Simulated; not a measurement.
All numbers are computed, without spin polarisation but where a row says otherwise.

```xyz
4
Lattice="5.5094 0.0000 0.0000 0.0000 7.7857 0.0000 0.0000 0.0000 5.5010" Properties=species:S:1:pos:R:3 pbc="T T T"
Cs    0.0000    0.0000    1.3754
Cs    2.7547    3.8929    4.1256
I     0.0000    3.8929    1.3756
I     2.7547    0.0000    4.1253
```

The base run's other keys:
```yaml
kpoints:
  mp_grid: { grid: [2, 2, 2] }
hamiltonian:
  xc: hse06
scf:
  occupations: { method: fixed }
  n_extra_bands: 5
```

It takes 13 iterations with 4575 plane waves at 420 eV and 8 k points, and leaves a mean stress of +0.22 GPa. The gap over this mesh is 4.883 eV. It ran on 4 threads of Arm Neoverse N1, with other jobs on the host.

Outcomes, with energy and stress as changes against the base:

| setting | outcome | ΔF (meV/atom) | Δ mean stress (GPa) | gap on the mesh (eV) | iterations | wall time |
| --- | --- | --- | --- | --- | --- | --- |
| PBE hybrid, exx coeff 0.35, omega 0.2078 1/Å | converged | – | -0.1 | 5.281 | 12 | 42 s |
| PBE hybrid, exx coeff 0.1, omega 0.2078 1/Å | converged | – | +0.1 | 4.298 | 10 | 48 s |
| PBE hybrid, exx coeff 0.3, omega 0.5 1/Å | converged | – | 0.0 | 4.463 | 13 | 51 s |
| scf.n_extra_bands: 1 | converged | 0.0 | 0.0 | 4.883 | 13 | 47 s |

A dash marks a value that wasn't obtained or can't be compared. Stress is positive in compression. The base took 51 s. The base's mesh is coarse for a hybrid, so its own values aren't converged.

- PBE hybrid, exx coeff 0.35, omega 0.2078 1/Å. That is 35 % exact exchange, screened with ω = 0.2078 1/Å, against HSE06's 25 % screened at 0.208 1/Å. The mean stress moves by -0.1 GPa and the gap on the mesh by +0.397 eV (to 5.281). Totals of different functionals aren't comparable. The program warns that on this mesh the truncation of the exchange isn't bounded, so part of the change can be an error of the mesh.
- PBE hybrid, exx coeff 0.1, omega 0.2078 1/Å. That is 10 % exact exchange, screened with ω = 0.2078 1/Å, against HSE06's 25 % screened at 0.208 1/Å. The mean stress moves by +0.1 GPa and the gap on the mesh by -0.586 eV (to 4.298). Totals of different functionals aren't comparable.
- PBE hybrid, exx coeff 0.3, omega 0.5 1/Å. That is 30 % exact exchange, screened with ω = 0.5 1/Å, against HSE06's 25 % screened at 0.208 1/Å. The mean stress moves by 0.0 GPa and the gap on the mesh by -0.420 eV (to 4.463). Totals of different functionals aren't comparable.

Within 1 meV an atom, 0.1 GPa and 0.005 eV of the base stay: scf.n_extra_bands: 1.

No spin-orbit coupling is included; it can move band edges with weight on the heavy atoms by tenths of an eV.

The stress of a hybrid is loosely converged in these runs.

The meshes of the hybrids are coarse, so their gaps aren't converged to the digits shown.
